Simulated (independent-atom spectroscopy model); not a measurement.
Model calculation of the refractive index n = 1 − δ + i β from Henke atomic scattering factors, independent atoms; the tables cover 30 eV to 30 keV.

The intended calculation: LuNiGe, density 10.25 g/cm³, photon energy 676.8 eV.

Q: The run returned δ = 2.424e+00 and β = 8.547e-01. What was wrong with the input?

A: The density was typed in kg/m³, 1000 times too large, and δ and β scale with it. The sound input gives δ = 2.424e-03 and β = 8.547e-04. The typed input was:

```yaml
formula: LuNiGe
density: 10250   # g/cm3
photon_energy: 676.8   # eV
```
